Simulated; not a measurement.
A starting guess for BN:

```yaml
crystal:
  lattice:
    - [2.50400, 0.00000, 0.00000]
    - [-1.25200, 2.16853, 0.00000]
    - [0.00000, 0.00000, 19.98000]
  atoms:
    - { symbol: B, position: [0.00000, 0.00000, 0.08333] }
    - { symbol: N, position: [0.33333, 0.66667, 0.08333] }
    - { symbol: B, position: [0.33333, 0.66667, 0.25000] }
    - { symbol: N, position: [0.66667, 0.33333, 0.25000] }
    - { symbol: B, position: [0.66667, 0.33333, 0.41667] }
    - { symbol: N, position: [0.00000, 0.00000, 0.41667] }
    - { symbol: B, position: [0.00000, 0.00000, 0.58333] }
    - { symbol: N, position: [0.66667, 0.33333, 0.58333] }
    - { symbol: B, position: [0.66667, 0.33333, 0.75000] }
    - { symbol: N, position: [0.33333, 0.66667, 0.75000] }
    - { symbol: B, position: [0.33333, 0.66667, 0.91667] }
    - { symbol: N, position: [0.00000, 0.00000, 0.91667] }
```

Question: What pressure and largest force component does PBE+D3(BJ) (plane waves, PAW) find here?

Answer: 0.4 GPa and 0.03 eV/Å.

Question: Cell and atoms are relaxed under the start's symmetry. What changes?

Answer: The volume shrinks by 0.7 % and the energy changes by 0 meV/atom; space group P6_3mc. Structure at the end of this first relaxation, on a coarse k-mesh:
```yaml
crystal:
  lattice:
    - [2.50566, 0.00000, 0.00000]
    - [-1.25283, 2.16996, 0.00000]
    - [0.00000, 0.00000, 19.81545]
  atoms:
    - { symbol: B, position: [0.00000, 0.00000, 0.08353] }
    - { symbol: N, position: [0.33333, 0.66667, 0.08364] }
    - { symbol: B, position: [0.33333, 0.66667, 0.24998] }
    - { symbol: N, position: [0.66667, 0.33333, 0.25009] }
    - { symbol: B, position: [0.66667, 0.33333, 0.41634] }
    - { symbol: N, position: [0.00000, 0.00000, 0.41641] }
    - { symbol: B, position: [0.00000, 0.00000, 0.58353] }
    - { symbol: N, position: [0.66667, 0.33333, 0.58364] }
    - { symbol: B, position: [0.66667, 0.33333, 0.74998] }
    - { symbol: N, position: [0.33333, 0.66667, 0.75009] }
    - { symbol: B, position: [0.33333, 0.66667, 0.91634] }
    - { symbol: N, position: [0.00000, 0.00000, 0.91641] }
```

The start of the workflow was typed in or built on a structure type. Its sites differ from those of the usual phase in this space group: another stacking or structure type. The cell was relaxed with PBE+D3(BJ) under the symmetry of its start; whether a distortion lowers the energy is not shown.

Potentials: the earlier of the program's two PAW sets.
